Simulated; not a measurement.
Zr$_{2}$TlC in space group P6_3/mmc (No. 194; Zr on 4f, Tl on 2c, C on 2a) at seven volumes, the unnamed program at the r²SCAN level (PAW), shape and atoms relaxed at each. One row is withheld.

```csv
V (Å³/atom),P (GPa)
16.884,14.69
17.441,8.93
17.998,4.08
18.554,0.00
19.111,-3.42
19.668,-6.26
20.224,?
```

Fit the shown pressures and predict the withheld one.

Third-order Birch–Murnaghan: P = (3/2)B₀(x^(7/2) − x^(5/2))[1 + (3/4)(B′ − 4)(x − 1)] with x = (V₀/V)^(2/3). Least squares on the six rows gives V₀ = 18.556 Å³/atom, B₀ = 123.9 GPa, B′ = 4.82. At V = 20.224, x = 0.9442 and P = -8.67 GPa. The run itself gave -8.61 GPa.

The workflow started from a Materials Project entry (that database holds measured and hypothetical structures alike); the Crystallography Open Database copy checked does not list it. Whether it is the stable phase at ambient conditions was not checked. The r²SCAN relaxation kept the symmetry of its start; its stability against distortions is not shown here. No spin polarisation was allowed. Spin–orbit coupling is left out wherever it is not named.

Potentials: the earlier of the program's two PAW sets. The files were generated under PBE; for other functionals the program regenerates the frozen cores, and for LDA and PBEsol the local potential too.
